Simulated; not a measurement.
The cell whose phonons are given is a generated cell of Cu: the first start was made by placing the elements on the sites of a structure type, and the end was not matched to a known phase here, so it may be hypothetical. Known forms of Cu include space group No. 225.

Phonons of a relaxed structure of Cu by density-functional perturbation theory (low response-accuracy setting, no LO–TO term) at Γ and zone-boundary points with q components 0 or ½ of the primitive reciprocal vectors. Method: PBEsol (plane waves to 420 eV, PAW, scalar-relativistic). Γ-centred k-mesh 8×8×8, Fermi–Dirac smearing 0.05 eV. The values are rounded to 5 cm⁻¹; in metals and narrow-gap cells they move by 10 % and more with mesh and smearing.

```
CELL_PARAMETERS angstrom
      4.52818     0.00000     0.00000
      0.00000     4.52818     0.00000
      0.00000     0.00000     4.52818
ATOMIC_POSITIONS crystal
  Cu 0.25000 0.00000 0.50000
  Cu 0.75000 0.00000 0.50000
  Cu 0.00000 0.50000 0.25000
  Cu 0.00000 0.50000 0.75000
  Cu 0.50000 0.25000 0.00000
  Cu 0.50000 0.75000 0.00000
  Cu 0.00000 0.00000 0.00000
  Cu 0.50000 0.50000 0.50000
```

Space group Pm-3n (No. 223).

```csv
q,wavenumbers (cm⁻¹; i marks imaginary)
Γ,"0 (×3), 85 (×3), 90 (×3), 95 (×3), 105 (×3), 200 (×3), 215 (×3), 355, 360 (×2)"
"X (½, 0, 0)","20 (×2), 40 (×2), 85 (×2), 100 (×4), 115 (×2), 140 (×2), 175 (×2), 205 (×2), 215 (×2), 265 (×2), 360 (×2)"
"M (½, ½, 0)","10i (×2), 90 (×3), 95 (×2), 100, 110 (×2), 125, 145 (×2), 165, 175, 180, 195, 210 (×2), 265 (×2), 270 (×2), 360"
"R (½, ½, ½)","95 (×6), 105 (×4), 135 (×2), 185 (×6), 275 (×6)"
```

Task: What do these wavenumbers say about the structure?

Result: The softest mode is slightly imaginary, 11i cm⁻¹, within the 15i cm⁻¹ that we allow for numerical noise: the structure is at the edge of an instability, and these data cannot settle on which side. Other wavevectors were not sampled.

No spin polarisation in the result.
